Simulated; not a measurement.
HfN4Si2:
```yaml
crystal:
  lattice:
    - [3.04537, 0.00000, 0.00000]
    - [-1.52269, 2.63737, 0.00000]
    - [0.00000, 0.00000, 40.00000]
  atoms:
    - { symbol: N, position: [0.33333, 0.66667, 0.41364] }
    - { symbol: Si, position: [0.66667, 0.33333, 0.42559] }
    - { symbol: N, position: [0.66667, 0.33333, 0.46937] }
    - { symbol: Hf, position: [0.00000, 0.00000, 0.50000] }
    - { symbol: N, position: [0.33333, 0.66667, 0.53063] }
    - { symbol: Si, position: [0.33333, 0.66667, 0.57441] }
    - { symbol: N, position: [0.66667, 0.33333, 0.58636] }
```
Free-standing layer in the xy plane with vacuum along z and no interaction between images.

Relaxed with PBE. Special points in fractions of this cell's reciprocal vectors: Γ (0.000, 0.000, 0.000); M (0.500, 0.000, 0.000); K (0.333, 0.333, 0.000).

Task: List the band energies nearest the valence-band maximum at these points for the unnamed program at the PBE with spin–orbit coupling level (PAW).

Result: In eV from the valence-band maximum; about four levels below and three above (degenerate sets whole), none deeper than 8.9 eV; points with the same levels are listed once.

```csv
k,below,above
Γ,-0.07 -0.07 0.00 0.00,2.82 2.82 3.76 3.76
M,-0.69 -0.69 -0.54 -0.54,1.08 1.08 3.37 3.37
K,-1.07 -1.07 -1.03 -1.03,4.60 4.60 4.68 4.68
```

Space group P-3m1 (MA2Z4 (octahedral core, outer Z over the far inner Z)-type). The layer was typed in or built on a layer type; whether it exists free-standing was not checked. Symmetry was held in the PBE relaxation; its stability against distortions is not shown here. No spin polarisation was allowed.

Potentials: the later of the program's two PAW sets.
